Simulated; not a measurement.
The end point of a relaxation of La. Space group P6₃/mmc (No. 194), AFLOW prototype A_hP2_194_c (A3, as in Mg). This simple hcp cell is hypothetical: La at ambient conditions is double hcp, which has the same space group but a longer stacking. These are PBE (plane waves to 420 eV, PAW, scalar-relativistic) values and carry that method's errors.

```cif
data_La2
_chemical_formula_sum 'La2'
_space_group_name_H-M_alt 'P 1'
_space_group_IT_number 1
_cell_length_a 3.76796
_cell_length_b 3.76796
_cell_length_c 6.11827
_cell_angle_alpha 90.000
_cell_angle_beta 90.000
_cell_angle_gamma 120.000
loop_
_space_group_symop_operation_xyz
  'x, y, z'
loop_
_atom_site_label
_atom_site_type_symbol
_atom_site_fract_x
_atom_site_fract_y
_atom_site_fract_z
_atom_site_occupancy
La1 La 0.66667 0.33333 0.75000 1
La2 La 0.33333 0.66667 0.25000 1
```

```json
{
 "volume_per_atom": "37.61 Å³",
 "band_gap": "no gap (metallic)",
 "Density of states at the Fermi level": "about 2.1 states/eV/atom (0.05 eV Fermi–Dirac broadening, 14×14×8 k-mesh)",
 "k-mesh": "14×14×8"
}
```

The run was made without spin polarisation.

The run could not lose the symmetry of its start.

It was reached from a disturbed copy of a I4/mmm (No. 139) cell (AFLOW prototype A_tI2_139_a (A_a)), against which it lies -0.06 eV/atom.
